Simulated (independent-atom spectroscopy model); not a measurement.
Model calculation of the refractive index n = 1 − δ + i β from Henke atomic scattering factors, independent atoms; the tables cover 30 eV to 30 keV.

The intended calculation: Dy₃Ag₄Sn₄, density 8.893 g/cm³, photon energy 2293.2 eV.

Question: This was typed. What does the program do?

```yaml
formula: Dy3Ag4Sn4
density: 8.893   # g/cm3
photon_energy: 60000   # eV
```

Answer: It refuses the input: photon energy outside the tables. The typed 60000 eV is above 30 keV. The sound input gives δ = 2.601e-04 and β = 6.276e-05.
